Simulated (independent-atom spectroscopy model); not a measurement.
Model calculation of the refractive index n = 1 − δ + i β from Henke atomic scattering factors, independent atoms; the tables cover 30 eV to 30 keV.

The intended calculation: V₆CoNi, density 7.085 g/cm³, photon energy 676.8 eV.

Question: This was typed. What does the program do?

```yaml
formula: V6CoNi
density: 7.085   # g/cm3
photon_energy: 45000   # eV
```

Answer: It refuses the input: photon energy outside the tables. The typed 45000 eV is above 30 keV. The sound input gives δ = 2.022e-03 and β = 1.258e-03.
